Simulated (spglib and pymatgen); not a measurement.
Space group Pm-3m (No. 221); a = b = c = 4.0967 Å, α = β = γ = 90.00°

```tsv
atom	site	symmetry	x	y	z
Sc	1a	m-3m	0.0000	0.0000	0.0000
B	1b	m-3m	0.5000	0.5000	0.5000
Rh	3c	4/mm.m	0.0000	0.5000	0.5000
```

Problem. Expand the sites to the full conventional cell.

Solution. 5 atoms, in fractional coordinates:

```json
[
 {"atom": "Sc", "x": "0.0000", "y": "0.0000", "z": "0.0000"},
 {"atom": "B", "x": "0.5000", "y": "0.5000", "z": "0.5000"},
 {"atom": "Rh", "x": "0.0000", "y": "0.5000", "z": "0.5000"},
 {"atom": "Rh", "x": "0.5000", "y": "0.0000", "z": "0.5000"},
 {"atom": "Rh", "x": "0.5000", "y": "0.5000", "z": "0.0000"}
]
```

Structure: Materials Project mp-569875, relaxed with DFT. Analysis: spglib and pymatgen, 0.01 Å.
